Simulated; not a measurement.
Geometry optimisation: input, command and trajectory.

```yaml
crystal:
  lattice:
    - [0.0, 3.0527733394, 3.0527733394]
    - [3.0527733394, 0.0, 3.0527733394]
    - [3.0527733394, 3.0527733394, 0.0]
  atoms:
    - { symbol: P, position: [0.0, 0.0, 0.0] }
    - { symbol: Rh, position: [0.75, 0.75, 0.75], spin: 0.93 }
    - { symbol: O, position: [0.375, 0.875, 0.375], spin: 0.3 }
    - { symbol: O, position: [0.375, 0.375, 0.875], spin: 0.3 }
    - { symbol: O, position: [0.375, 0.375, 0.375], spin: 0.3 }
    - { symbol: O, position: [0.875, 0.375, 0.375], spin: 0.3 }
basis:
  ecutwfc: 420
kpoints:
  mp_grid: { grid: [6, 6, 6] }
hamiltonian:
  xc: pbe
scf:
  occupations: { method: gaussian, width: 0.1 }
  lower_state_search: "off"
output:
  forces: true
  stress: true
  eigenvalues: true
  populations: true
magnetization:
  spin_polarized: true
relax:
  adjacent_minimum: "off"
  f_tol: 0.04
  max_steps: 70
  cell: { stress_tol: 0.4 }
```

```bash
dft run input.yaml --threads 1 --pin off --max-ram 2560MiB --backend cpu --events-out ev --progress --plain --runs-dir out
```

Theory: DFT PBE, scalar-relativistic, plane waves, PAW.

Of 6 frames 5 are shown, positions in Å and forces in eV/Å; the SCF threshold varies from step to step. Steps run on the plane waves of an earlier cell, with a Pulay correction in the pressure. The basis is chosen afresh for the last frame, the zero of the energies, and at times for earlier ones too; energy and pressure can step there, also at an unchanged geometry. Here that happened at step 4 (-2 meV/atom, 0.4 GPa); frames between the last choice of the basis and such a step carry an error that grows, as the cell changes, to that size.

```xyz
6
Lattice="0.0000 3.0528 3.0528 3.0528 0.0000 3.0528 3.0528 3.0528 0.0000" Properties=species:S:1:pos:R:3:forces:R:3 pbc="T T T" step=1 free_energy_over_end_meV_per_atom=6.86 pressure_GPa=6.35
P     0.0000    0.0000    0.0000    0.0000    0.0000    0.0000
Rh    4.5792    4.5792    4.5792    0.0000    0.0000    0.0000
O     3.8160    2.2896    3.8160   -0.0073    0.0073   -0.0073
O     3.8160    3.8160    2.2896   -0.0073   -0.0073    0.0073
O     2.2896    2.2896    2.2896    0.0073    0.0073    0.0073
O     2.2896    3.8160    3.8160    0.0073   -0.0073   -0.0073
6
Lattice="0.0000 3.0851 3.0851 3.0851 0.0000 3.0851 3.0851 3.0851 0.0000" Properties=species:S:1:pos:R:3:forces:R:3 pbc="T T T" step=2 free_energy_over_end_meV_per_atom=1.96 pressure_GPa=0.60
P     0.0000    0.0000    0.0000    0.0000    0.0000    0.0000
Rh    4.6276    4.6276    4.6276    0.0000    0.0000    0.0000
O     3.8561    2.3140    3.8561   -0.0002    0.0002   -0.0002
O     3.8561    3.8561    2.3140   -0.0002   -0.0002    0.0002
O     2.3140    2.3140    2.3140    0.0002    0.0002    0.0002
O     2.3140    3.8561    3.8561    0.0002   -0.0002   -0.0002
6
Lattice="0.0000 3.0885 3.0885 3.0885 0.0000 3.0885 3.0885 3.0885 0.0000" Properties=species:S:1:pos:R:3:forces:R:3 pbc="T T T" step=3 free_energy_over_end_meV_per_atom=2.06 pressure_GPa=0.03
P     0.0000    0.0000    0.0000    0.0000    0.0000    0.0000
Rh    4.6328    4.6328    4.6328    0.0000    0.0000    0.0000
O     3.8604    2.3166    3.8604    0.0000    0.0000    0.0000
O     3.8604    3.8604    2.3166    0.0000    0.0000    0.0000
O     2.3166    2.3166    2.3166    0.0000    0.0000    0.0000
O     2.3166    3.8604    3.8604    0.0000    0.0000    0.0000
6
Lattice="0.0000 3.0885 3.0885 3.0885 0.0000 3.0885 3.0885 3.0885 0.0000" Properties=species:S:1:pos:R:3:forces:R:3 pbc="T T T" step=4 free_energy_over_end_meV_per_atom=-0.09 pressure_GPa=0.42
P     0.0000    0.0000    0.0000    0.0000    0.0000    0.0000
Rh    4.6328    4.6328    4.6328    0.0000    0.0000    0.0000
O     3.8604    2.3166    3.8604    0.0001   -0.0001    0.0001
O     3.8604    3.8604    2.3166    0.0001    0.0001   -0.0001
O     2.3166    2.3166    2.3166   -0.0001   -0.0001   -0.0001
O     2.3166    3.8604    3.8604   -0.0001    0.0001    0.0001
6
Lattice="0.0000 3.0911 3.0911 3.0911 0.0000 3.0911 3.0911 3.0911 0.0000" Properties=species:S:1:pos:R:3:forces:R:3 pbc="T T T" step=6 free_energy_over_end_meV_per_atom=0.00 pressure_GPa=0.03
P     0.0000    0.0000    0.0000    0.0000    0.0000    0.0000
Rh    4.6366    4.6366    4.6366    0.0000    0.0000    0.0000
O     3.8636    2.3185    3.8636    0.0001   -0.0001    0.0001
O     3.8636    3.8636    2.3185    0.0001    0.0001   -0.0001
O     2.3185    2.3185    2.3185   -0.0001   -0.0001   -0.0001
O     2.3185    3.8636    3.8636   -0.0001    0.0001    0.0001
```

The start puts this composition into another compound's structure type, which needn't suit it. At the end the space group is F-43m (tolerance 0.05 Å).

The run took 41 s on 1 thread of Arm Neoverse V2 (shared host), peak memory 0.36 GiB.

The k mesh is coarse.